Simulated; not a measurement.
Property card for CoW

CoW:
```
CoW
1.0
    0.00000     2.43797     2.43797
    2.43797     0.00000     2.43797
    2.43797     2.43797     0.00000
Co W
1 1
Direct
  0.00000   0.00000   0.00000
  0.50000   0.50000   0.50000
```

Space group Fm-3m (No. 225), rock salt; conventional cell a = 4.8759 Å, b = 4.8759 Å, c = 4.8759 Å, α = 90.00°, β = 90.00°, γ = 90.00°.

Method: PBE (plane waves, PAW). The cell and atoms are relaxed at this level. Other levels are named where they apply.

Cell and energy:

```
Quantity                                                     Result
-----------------------------------------------------  ------------
Volume per atom                                            14.49 Å³
Density                                                 13.91 g/cm³
Formation energy from the elements (no fitted shifts)  0.84 eV/atom
```

Electronic structure:

```
Item                                                                        Value
------------------------------------  -------------------------------------------
Electronic character                                            metallic (no gap)
Density of states at the Fermi level  1.6 states/eV per atom (mean over ±0.08 eV)
Gap with spin–orbit coupling                                      none (metallic)
```

Magnetism:

```
Quantity                                           Value
--------------  ----------------------------------------
Magnetic order  non-magnetic (starting moments vanished)
```

Mechanics:

```
Item                                  Value
----------------------------------  -------
Bulk modulus (Birch–Murnaghan fit)  233 GPa
Pressure derivative B′                  4.4
```

The start of the workflow was typed in or built on a structure type; neither database checked (COD, Materials Project) lists it. Whether it is the stable phase at ambient conditions was not checked. Symmetry was held in the PBE relaxation; whether a distortion lowers the energy is not shown. The workflow began spin-polarised and lost its moments. Its formation energy is positive at this level, so the cell may be metastable or incomplete. The references are the lowest solids computed at this level, not always the standard phases. Spin–orbit coupling is left out wherever it is not named.

Potentials: the later of the program's two PAW sets.
